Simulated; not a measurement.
# What DFT gives for CuReC$_{2}$

```
C Re Cu
1.0
     0.00000    4.54377    0.00000
     4.54377    0.00000    0.00000
     2.27188    2.27188   -4.45652
C Re Cu
4 2 2
Cartesian
  3.4987 3.4078 -3.3424
  1.1359 3.3170 -1.1141
  5.5888 5.6797 -3.3424
  3.4078 1.2268 -1.1141
  2.2719 2.2719 0.0000
  4.5438 2.2719 -2.2283
  0.0000 0.0000 0.0000
  2.2719 4.5438 -2.2283
```

Level: r2SCAN, with U = 2.16 eV and J = 0.71 eV on Cu d, U = 2.07 eV and J = 0.96 eV on Re d (all-electron-ortho-atomic projectors), no spin polarisation; 500 eV; 8×8×8 Γ-centred mesh; fermi-dirac occupations (width 0.0501 eV); the program, fixed geometry.

Q: Describe some of the short contacts.

A: C–Re at 1.90 Å: least valence density 1.25 e/Å³ and ELF 0.55 there. C–Cu at 2.01 Å: least valence density 0.62 e/Å³ and ELF 0.30 there. Both are smooth PAW fields, read partly inside the augmentation spheres.

Q: Is the cell too large or too small?

A: The pressure is 10.4 GPa (compression positive), so with the atoms held at these fractions the cell would first expand. The principal stresses 10.0, 10.0, 11.2 GPa differ, so its shape would change too.

Q: Where is the largest force?

A: The largest is on C3 (and as large on other atoms): 0.13 eV/Å, components (0.13, 0.00, 0.00). It makes 123° with the line to a nearest neighbour, Re6 at 1.90 Å.

Q: Metal or insulator?

A: It is a metal, with about 1.7 states/eV a cell as the mean within 0.25 eV of the Fermi level, mostly C p (41 %), Re d (30 %) and Cu d (18 %).

Origin: a known structure type with other elements, at an estimated volume, so it need not be a known compound. Caveats: a Hubbard term without moments, so a magnetic state may lie lower.

Timing: the run behind this (8 atoms in its input) took 4.3 min on one thread (processor not recorded). The program was a development build.
